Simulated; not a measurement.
ZnSnN2 in space group R-3m (No. 166; Sn on 3a, Zn on 3b, N on 6c), DFT-PBE+D3(BJ) with PAW potentials, all energies at zero smearing, with the estimated change up to a 700 eV cutoff added, with one set of potentials and settings (totals compare only within such a set). Cell of 4 atoms (1 Sn, 1 Zn, 2 N): -10111.295 eV.

```json
[
 {"element": "Sn", "reference phase": "I4_1/amd, 2 atoms in the cell", "E (eV/atom)": "-6024.6298"},
 {"element": "Zn", "reference phase": "P6_3/mmc, 2 atoms in the cell", "E (eV/atom)": "-3319.4509"},
 {"element": "N", "reference phase": "P4_2/mnm, 4 atoms in the cell", "E (eV/atom)": "-384.0808"}
]
```

Formation energy per atom, worked out: (-10111.295 − 1×(-6024.6298) − 1×(-3319.4509) − 2×(-384.0808))/4 = 0.237 eV/atom (23 kJ per mol of atoms), at 0 K, without zero-point energy or fitted corrections.

A made-up cell: these elements were put on the sites of a structure type; neither database checked (COD, Materials Project) lists it. Whether it is the stable phase at ambient conditions was not checked. Symmetry was held in the PBE+D3(BJ) relaxation; whether a distortion lowers the energy is not shown. The references are the lowest solids computed at this level, not always the standard phases (solids in place of the gases). Scalar-relativistic: spin–orbit coupling is off unless named, which matters more the heavier the elements.

Potentials: the earlier of the program's two PAW sets.
